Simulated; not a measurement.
From formation energies to a reaction energy: Sn3Te2Se

Level of theory: DFT PBE, scalar-relativistic, plane waves, PAW. All cells share a 420 eV cutoff and Γ-centred k meshes spaced at most about 0.3 Å⁻¹ (about 0.25 or finer for metals, 2π included). No spin polarisation.

The zero of energy is the elements' standard structures at the same level; no fitted shifts are applied. The references include grey tin.

All energies are static (0 K, no zero-point motion). No dispersion correction is applied, so the spacing and binding between layers, chains or molecules are poorly described (SnSe Pnma). Spin–orbit coupling, which can matter for Te, is left out. The reference forms of Se and Te are held partly by dispersion forces, which this level lacks.

A trial structure of Sn3Te2Se (reached from: random cell; relaxed: space group P4mm (No. 99), a = 5.543 Å, c = 6.464 Å) has a formation energy of 0.134 eV/atom. At its composition the lowest mixture among the elements and 9 reference phases computed alike (others may be missing) consists of these:

| phase | source | ΔE_f (eV/atom) |
| --- | --- | --- |
| SnSe (Pnma) | Materials Project | -0.438 |
| SnTe (Fm-3m) | Materials Project | -0.288 |

Task: Write the balanced decomposition and find its energy per atom, per formula unit and per mole of formula units.

Result: Balancing Sn, Te and Se gives Sn3Te2Se → SnSe + 2 SnTe. The left side holds 6 atoms, and the products take 2/6 (SnSe) and 4/6 (SnTe) of them. The mixture therefore lies at 2/6 × (-0.438) + 4/6 × (-0.288) = -0.338 eV/atom. The reaction energy is -0.338 − (0.134) = -0.472 eV/atom. Times 6 atoms that is -2.832 eV per Sn3Te2Se, and times 96.485 it is -273 kJ per mole of Sn3Te2Se. Decomposition is downhill, so the trial structure is unstable against this mixture.
